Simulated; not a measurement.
**As₂Pt, first-principles data**

As2Pt:
```yaml
crystal:
  lattice:
    - [5.97956, 0.00000, 0.00000]
    - [0.00000, 5.97956, 0.00000]
    - [0.00000, 0.00000, 5.97956]
  atoms:
    - { symbol: Pt, position: [0.00000, 0.00000, 0.00000] }
    - { symbol: Pt, position: [0.50000, 0.00000, 0.50000] }
    - { symbol: Pt, position: [0.50000, 0.50000, 0.00000] }
    - { symbol: Pt, position: [0.00000, 0.50000, 0.50000] }
    - { symbol: As, position: [0.38382, 0.38382, 0.38382] }
    - { symbol: As, position: [0.11618, 0.61618, 0.88382] }
    - { symbol: As, position: [0.88382, 0.11618, 0.61618] }
    - { symbol: As, position: [0.61618, 0.88382, 0.11618] }
    - { symbol: As, position: [0.61618, 0.61618, 0.61618] }
    - { symbol: As, position: [0.88382, 0.38382, 0.11618] }
    - { symbol: As, position: [0.11618, 0.88382, 0.38382] }
    - { symbol: As, position: [0.38382, 0.11618, 0.88382] }
```

Space group Pa-3 (No. 205); conventional cell a = 5.980 Å, b = 5.980 Å, c = 5.980 Å, α = 90.00°, β = 90.00°, γ = 90.00°.

Method: DFT-HSE06 with PAW potentials. Structure relaxed to zero pressure with the same functional. Other levels are named where they apply.

### Cell and energy

```yaml
volume_per_atom: 17.82 Å³
density: 10.72 g/cm³
```

### Electronic structure

```yaml
band_gap: 0.69 eV (indirect)
valence_band_maximum: off the standard path, at k = (0.000, 0.357, 0.378) in fractions of the reciprocal vectors
conduction_band_minimum: at R
smallest_direct_gap_on_the_standard_path: 1.50 eV
Gap with spin–orbit coupling: 0.72 eV (at the special points and the edges found without it)
```

### Mechanics

```yaml
Bulk modulus (Birch–Murnaghan fit): 160 GPa
Pressure derivative B′: 5.0
```

### Charges

```yaml
bader_charges: Pt -0.41, As +0.21 e
```

Symmetry was held in the HSE06 relaxation. The run is not spin-polarised. The hybrid was solved on a coarse mesh, the path and, where they were found, the r²SCAN edge points; its band edges are the extreme levels among these. Spin–orbit coupling is left out wherever it is not named.

Potentials: the later of the program's two PAW sets.
